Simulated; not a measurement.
# KMgF3: one input, then a changed one

The cell is COD entry 9006363, as deposited and not checked against the literature; nothing was relaxed.

First run: DFT, PBE, PAW with the program's default frozen-core files, scalar-relativistic.

Command: `dft run input.yaml --threads 2 --pin off --max-ram 6144MiB --backend cpu --events-out ev --progress --plain --runs-dir out` The run took about 15 s on 2 threads of a shared machine.

```yaml
crystal:
  lattice:
    - [3.9859, 0.0, 0.0]
    - [0.0, 3.9859, 0.0]
    - [0.0, 0.0, 3.9859]
  atoms:
    - { symbol: K, position: [0.5, 0.5, 0.5] }
    - { symbol: Mg, position: [0.0, 0.0, 0.0] }
    - { symbol: F, position: [0.5, 0.0, 0.0] }
    - { symbol: F, position: [0.0, 0.5, 0.0] }
    - { symbol: F, position: [0.0, 0.0, 0.5] }
kpoints:
  mp_grid: { grid: [6, 6, 6] }
  band_path:
    path:
      - [0.0, 0.0, 0.0]
      - [0.0, 0.5, 0.0]
      - [0.5, 0.5, 0.0]
      - [0.0, 0.0, 0.0]
      - [0.5, 0.5, 0.5]
      - [0.0, 0.5, 0.0]
      - [0.5, 0.5, 0.5]
      - [0.5, 0.5, 0.0]
    npoints: 14
scf:
  occupations: { method: fermi_dirac, width: 0.03 }
hamiltonian:
  xc: pbe
  pseudopotentials: { kind: paw }
output:
  forces: true
  stress: true
  eigenvalues: true
  efg: { contact_densities: true }
  populations: true
  bader: true
  dos: { projected: true, de: 0.2, e_range: [-14, 8] }
  write_density: true
  write_potential: true
  elf: true
  volumetric_format: npy
```

Result: converged; pressure 3.78 GPa; gap on the k mesh 7.33 eV; 6 SCF iterations.

The input is then changed:

```diff
@@ -11,5 +11,5 @@
     - { symbol: F, position: [0.0, 0.0, 0.5] }
 kpoints:
-  mp_grid: { grid: [6, 6, 6] }
+  mp_grid: { grid: [3, 3, 3], shift: [0.5, 0.5, 0.5] }
   band_path:
     path:
@@ -34,9 +34,3 @@
   efg: { contact_densities: true }
   populations: true
-  bader: true
-  dos: { projected: true, de: 0.2, e_range: [-14, 8] }
-  write_density: true
-  write_potential: true
-  elf: true
-  volumetric_format: npy
```

What does the second run give?

It converged; energy at zero smearing -0.2 meV/atom from the first run; pressure 3.78 GPa; gap on the k mesh 8.61 eV (the mesh can miss the band edges); 6 SCF iterations.
